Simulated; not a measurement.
Nb₃Ir:
```cif
data_IrNb3
_chemical_formula_sum 'Nb3 Ir1'
_space_group_name_H-M_alt 'P 1'
_space_group_IT_number 1
_cell_length_a 4.05674
_cell_length_b 4.05674
_cell_length_c 4.05674
_cell_angle_alpha 90.000
_cell_angle_beta 90.000
_cell_angle_gamma 90.000
loop_
_space_group_symop_operation_xyz
  'x, y, z'
loop_
_atom_site_label
_atom_site_type_symbol
_atom_site_fract_x
_atom_site_fract_y
_atom_site_fract_z
_atom_site_occupancy
Nb1 Nb 0.00000 0.50000 0.50000 1
Nb2 Nb 0.50000 0.50000 0.00000 1
Nb3 Nb 0.50000 0.00000 0.50000 1
Ir1 Ir 0.00000 0.00000 0.00000 1
```

Relaxed with PBEsol.

Problem. Decompose the optical modes at the zone centre into irreducible representations, and say which are infrared and Raman allowed.

Solution. Point group m-3m: Γ_opt = 2T1u + T2u. Infrared: T1u. Raman: none.

Problem. Assign frequencies (DFPT, PBEsol in a plane-wave PAW code).

Solution. T1u 109, T2u 121, T1u 242 cm⁻¹.

Space group Pm-3m (Cu3Au type). A made-up cell: these elements were put on the sites of a structure type; neither database checked (COD, Materials Project) lists it. COD files the formula under space group No. 223. Its standing as an ambient phase is unchecked. The cell was relaxed with PBEsol under the symmetry of its start. At this level the phase is mechanically unstable. The run is not spin-polarised. As this level gives no gap, phonon frequencies hold no LO–TO term and depend on the k-mesh and smearing (Fermi–Dirac, 0.1 eV here). Spin–orbit coupling is left out wherever it is not named.

Potentials: the earlier of the program's two PAW sets. The files were generated under PBE; for other functionals the program regenerates the frozen cores, and for LDA and PBEsol the local potential too.
